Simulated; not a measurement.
## PbS, first-principles data

PbS:
```xyz
2
Lattice="0.0000 3.2716 3.2716 3.2716 0.0000 3.2716 3.2716 3.2716 0.0000" Properties=species:S:1:pos:R:3 pbc="T T T"
S      1.6358     1.6358     1.6358
Pb     0.0000     0.0000     0.0000
```

Space group F-43m (No. 216), zinc blende; conventional cell a = b = c = 6.543 Å, α = β = γ = 90.00°.

Method: PBEsol in a plane-wave PAW code. Geometry: relaxed at this level of theory. Other levels are named where they apply.

**Cell and energy**

```json
{
  "volume_per_atom": "35.02 Å³",
  "density": "5.67 g/cm³",
  "Formation energy from the elements (no fitted shifts)": "-0.28 eV/atom"
}
```

**Electronic structure**

```json
{
 "band_gap": "0.63 eV (indirect)",
 "valence_band_maximum": "at W",
 "conduction_band_minimum": "at X (3 equivalent valleys)",
 "smallest_direct_gap_on_the_standard_path": "1.15 eV",
 "electron_effective_mass": "0.35, 0.35, 1.7 mₑ (principal values)",
 "hole_effective_mass": "0.59, 0.59, 0.70 mₑ (principal values)",
 "HSE06 gap on the PBEsol cell": "1.22 eV",
 "Gap with spin–orbit coupling": "0.54 eV"
}
```

**Mechanics**

```json
{
  "Bulk modulus (Birch–Murnaghan fit)": "38.9 GPa",
  "Pressure derivative B′": "4.1",
  "Elastic constants (relaxed ions, GPa)": "C11 = 40.5, C12 = 38.1, C44 = -7.6",
  "mechanical_stability": "unstable (C has a negative eigenvalue)",
  "Piezoelectric stress constants (proper, relaxed ions, C/m²)": "e14 = e25 = e36 = -0.37"
}
```

**Dielectric response**

```json
{
  "Electronic dielectric constant ε∞ (DFPT)": "7.42",
  "Static dielectric constant ε0 (ions relaxed, cell fixed)": "11.8",
  "Born charges (a third of the trace)": "S -2.34, Pb +2.34 e",
  "Largest static χ(2) component": "86 pm/V"
}
```

**Phonons**

```json
{
  "Highest zone-centre frequency (without LO–TO term)": "178 cm⁻¹",
  "zone_centre_stability": "no imaginary mode at Γ",
  "dynamical_stability_on_the_path": "unstable, down to 34i cm⁻¹"
}
```

The start of the workflow was typed in or built on a structure type; neither database checked (COD, Materials Project) lists it. It is not the phase usual at ambient conditions (space group No. 225). The PBEsol relaxation kept the symmetry of its start. Signs of piezoelectric constants follow the polarity of the cell as given. The references are the lowest solids computed at this level, not always the standard phases. Scalar-relativistic: spin–orbit coupling is off unless named, which matters more the heavier the elements.

Potentials: the earlier of the program's two PAW sets. The files were generated under PBE; for other functionals the program regenerates the frozen cores, and for LDA and PBEsol the local potential too.
